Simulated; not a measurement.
The relaxed structure here is a generated cell of TiB2: the first start was made by placing the elements on the sites of a structure type, and the end was not matched to a known phase here, so it may be hypothetical. Known forms of TiB2 include space group No. 191.

One stationary structure of TiB₂. Space group P6₂22 (No. 180), AFLOW prototype AB2_hP9_180_d_j (C40, as in CrSi2). All values below come from PBEsol (plane waves to 420 eV, PAW, scalar-relativistic).

Space group P6₂22 (No. 180); a = 4.176 Å, b = 4.176 Å, c = 5.906 Å, α = 90.00°, β = 90.00°, γ = 120.00°

```tsv
atom	site	symmetry	x	y	z
Ti	3d	222	0.5000	0.0000	0.5000
B	6j	..2	0.4090	0.2045	0.1667
```

| Item | Value |
|---|---|
| Volume per atom | 9.91 Å³ |
| Band gap | zero (metallic) |
| Density of states at the Fermi level | about 0.51 states/eV/atom (0.05 eV Fermi–Dirac broadening, 13×13×8 k-mesh) |
| Shortest distances | B–Ti 2.14 Å; B–B 2.19 Å; Ti–Ti 2.87 Å |
| k-mesh | 13×13×8 |

Band energies at high-symmetry points (eV from the Fermi level; labels of this space group; no spin-orbit coupling), from −5 eV up to 3.6 eV:

| point | energies |
|---|---|
| Γ | -4.42 -4.42 -3.83 -2.82 -2.25 -2.25 -2.00 -2.00 -1.94 -1.48 -1.48 -0.54 -0.46 -0.46 0.87 0.87 1.21 2.64 |
| M | -3.96 -3.51 -2.38 -2.34 -1.83 -1.70 -0.96 -0.80 -0.54 0.60 0.95 1.50 2.38 2.49 2.72 3.23 3.49 |
| K | -4.98 -4.09 -4.09 -2.65 -0.62 -0.62 -0.15 -0.09 -0.09 0.11 0.11 0.55 2.49 2.85 2.85 3.48 |
| A | -4.13 -4.13 -2.95 -2.95 -2.74 -2.57 -1.92 -1.92 -1.58 -0.53 -0.53 0.07 0.07 0.84 2.32 2.32 2.85 |
| L | -4.56 -3.87 -2.83 -2.28 -2.10 -1.97 -1.61 -1.06 -0.93 0.22 0.72 1.15 1.28 1.49 2.49 3.01 3.43 |
| H | -3.35 -3.35 -1.94 -1.85 -1.85 -0.91 -0.62 -0.62 -0.36 0.05 1.48 1.48 1.63 1.63 3.09 3.35 |

No spin polarisation in the result.

The run could not lose the symmetry of its start, so the end can be a saddle point.
